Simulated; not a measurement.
**Pa3Rh in the antiAuCu3 structure**

The computed numbers are results of PBEsol, scalar-relativistic (collinear spin) in a plane-wave PAW code at 420 eV, 8×8×8 k-mesh, Gaussian smearing of 0.05 eV. The datasets are the program's generated set soft_2.

```xyz
4
Lattice="4.4043 0.0000 0.0000 0.0000 4.4043 0.0000 0.0000 0.0000 4.4043" Properties=species:S:1:pos:R:3 pbc="T T T"
Pa    0.0000    2.2021    2.2021
Pa    2.2021    2.2021    0.0000
Pa    2.2021    0.0000    2.2021
Rh    0.0000    0.0000    0.0000
```

The cell came from substitution into a structure type; no database entry of this phase was matched, which doesn't show that none exists.

Magnetic state: non-magnetic, site spin moments none.

The cell is relaxed to zero pressure at this level.

Path: Γ–X–M–Γ–R–X | R–M, with Γ = (0.000, 0.000, 0.000), X = (0.000, 0.500, 0.000), M = (0.500, 0.500, 0.000), R = (0.500, 0.500, 0.500) in reciprocal vectors of the calculation's cell.

Bands as a text map, energy in eV from the Fermi level (dashes), each leg drawn with the same width, + spin up, o spin down, # both:
```
  2.86 |  ###       #####  #   #  #######   #########
  2.57 |###  ##  ####################### ## #########
  2.29 |###########################   ######   ######
  2.00 |############## ###########################   
  1.71 |  ##################   ######################
  1.43 |      #############       ##############  ###
  1.14 |############## ############# #######  ###### 
  0.86 |###########  ########### ######    ###### ###
  0.57 |###################### ######################
  0.29 | ##### # #####   # ## ##      ######   ##### 
  0.00 |--#--##-#-######-####-#-###---#####----##---#
 -0.29 | ######  ### ########  ########  ## ####  ###
 -0.57 |##  #  #### ###########   ####### ####  ## ##
 -0.86 | #        ###   #   # ##    ######  ####  #  
 -1.14 |  #  #     ##  #####         #  ##    ####   
 -1.43 |   #  #   ######        #  #              ###
 -1.71 |    #  # ##  ####        #    #  ###       ##
 -2.00 |     ###########          #    #####    #####
 -2.29 |      ############       ###############   ##
 -2.57 |     #     # # ## #     #     ###      ####  
 -2.86 |      #######   ##      ##     #####     #   
 -3.14 |    ## ######### ##    ## #   ######    #####
 -3.43 |   ## ####      ####   # ###  ## ###   #  #  
 -3.71 |  ####           #### ###  ###  #   ###  #   
 -4.00 |#### #             ### # #     #             
 -4.29 |###               # ### # #             #    
 -4.57 |##  #                #        #        #     
 -4.86 |   #               #   #   ###      ###      
        Γ      X      M      Γ      R      XR       M
```

Q: By these bands, is it a metal or an insulator, and if it has a gap, where are the band edges on this path?

A: A metal: bands cross the Fermi level.

Spin–orbit coupling, which matters for such heavy elements, is left out. The starting moments died out; a magnetic state reached from other starts isn't excluded.

Cost: the run behind this (4 atoms in its input, 2 SCF iterations) needed 16 s of wall time on 4 threads (processor not recorded). The program was a development build.
